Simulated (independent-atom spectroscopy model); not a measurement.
X-ray reflectivity of CaF₂ / SnO₂ / AlAs / Si₃N₄ / Si

Model calculation of the specular X-ray reflectivity by Parratt recursion with Névot-Croce roughness and Henke factors; no beam divergence or background; θ is the grazing angle of incidence, not 2θ. Photon energy 6930.3 eV; layers from the top.

```
layer  density (g/cm³)  thickness (nm)  roughness of its top (nm)
 CaF₂             2.98            53.2                       0.49
 SnO₂             6.21            10.9                       0.22
 AlAs              3.6            16.4                       0.32
Si₃N₄             3.08            2.38                       0.44
   Si             2.33       substrate                       0.79
```

```
θ (°)  log₁₀ R
 0.06    -0.01
 0.07    -0.01
 0.08    -0.01
 0.09    -0.01
  0.1    -0.02
 0.11    -0.02
 0.12    -0.02
 0.13    -0.02
 0.14    -0.02
 0.15    -0.03
 0.16    -0.03
 0.17    -0.03
 0.18    -0.03
 0.19    -0.04
  0.2    -0.04
 0.21    -0.04
 0.22    -0.05
 0.23    -0.06
 0.24    -0.06
 0.25    -0.07
 0.26    -0.09
 0.27    -0.11
 0.28    -0.15
 0.29    -0.28
  0.3    -0.73
 0.31    -0.44
 0.32    -0.48
 0.33    -1.18
 0.34    -1.27
 0.35    -0.61
 0.36    -0.54
 0.37    -0.72
 0.38    -1.26
 0.39    -1.52
  0.4    -0.90
 0.41    -0.72
 0.42    -0.75
 0.43    -0.98
 0.44    -1.50
 0.45    -1.87
 0.46    -1.39
 0.47    -1.16
 0.48    -1.14
 0.49    -1.27
  0.5    -1.58
 0.51    -2.22
 0.52    -3.15
 0.53    -2.10
 0.54    -1.73
 0.55    -1.64
 0.56    -1.72
 0.57    -1.98
 0.58    -2.45
 0.59    -2.92
  0.6    -2.69
 0.61    -2.54
 0.62    -2.60
 0.63    -2.68
 0.64    -2.48
 0.65    -2.24
```

The reflectivity stays below one half from 0.3° on. Away from its ends the grid shows 7 minima deeper than 0.02 in log₁₀ R, and log₁₀ R is -2.2 at 0.65°.
